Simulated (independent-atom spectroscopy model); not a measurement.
Calculated for a thin film: kinematic factor at the mean atomic weight, Rutherford cross section in the laboratory frame with L'Ecuyer screening, area = atoms × cross section. Energy loss, isotope splitting and nuclear resonances are left out, resolution is ideal, and atoms about as light as the ion give no peak. Conditions: 2 MeV ⁴He ions, scattering angle 170°.

Task: Which composition gives this spectrum?

```
energy (keV)  relative intensity
        1194                11.1
        1527                36.8
        1801               100.0
```

In this model the signal per atom, relative to the largest, is 0.0555 for the peak at 1194, 0.184 for the peak at 1527, 1.00 for the peak at 1801.

A. EuCo₈P₅
B. EuCo₂P₂
C. Eu₂Co₁₂P₇
D. Eu₂Co₂P₃

Result: B. Assignments: 1194 P, 1527 Co, 1801 Eu. Intensity over signal per atom gives P 11.1/0.0555 ≈ 200, Co 36.8/0.184 ≈ 200, Eu 100.0/1.00 ≈ 100, in the ratio 2 : 2 : 1.
